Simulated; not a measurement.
Ti$_{2}$Zn: all-electron results

```
Ti Zn
1.0
    -1.51051    1.51051    5.29217
     1.51051   -1.51051    5.29217
     1.51051    1.51051   -5.29217
Ti Zn
2 1
Direct
  0.66374 0.66374 0.00000
  0.33626 0.33626 0.00000
  0.00000 0.00000 0.00000
```

Atom numbers follow the list: Ti1, Ti2, Zn3.

The conventional cell has a = 3.021 Å, b = 3.021 Å, c = 10.584 Å, α = 90.00°, β = 90.00°, γ = 90.00°. Ti (atom 1) is surrounded by 4 Zn at 2.75 Å and 8 Ti at 2.81 to 3.02 Å. Zn (atom 3) has 8 Ti at 2.75 Å and 4 Zn at 3.02 Å as nearest neighbours.

Structure from Materials Project entry mp-1014229 (possibly hypothetical), not relaxed further.

Level of theory: DFT, r2SCAN, all-electron LAPW, scalar-relativistic.

The runs use a Γ-centred 17×17×17 k mesh, Fermi–Dirac smearing of 0.05 eV, basis error target 1 meV/atom, no spin polarisation.

```
Pressure at this cell : -0.16 GPa
Largest force         : 0.016 eV/Å on Ti1
Band gap              : none: bands cross the Fermi level, a metal
Volume per atom       : 16.10 Å³
```

(1) Density of states at the Fermi level (0.2 eV bin): what does the calculation give?

(2) Predict this quantity. Löwdin charges (with 0.87 e of the cell spilling out of the atomic basis, so their sizes and signs hang on that basis).

(3) Predict this quantity. Stress xx, yy, zz (compression positive).

## Answers

(1) 2.80 states/eV per cell.

(2) Ti1 0.00, Zn3 0.87 e.

(3) -0.13, -0.13, -0.23 GPa.

The run behind this (3 atoms in its input) took 2.5 min of wall time on one thread of Arm Neoverse V2. Command: `dft run input.yaml --threads 1 --pin off --max-ram 4096MiB --backend cpu --events-out ev --progress --plain --runs-dir out`. The host was shared with other jobs. The program was a development build.
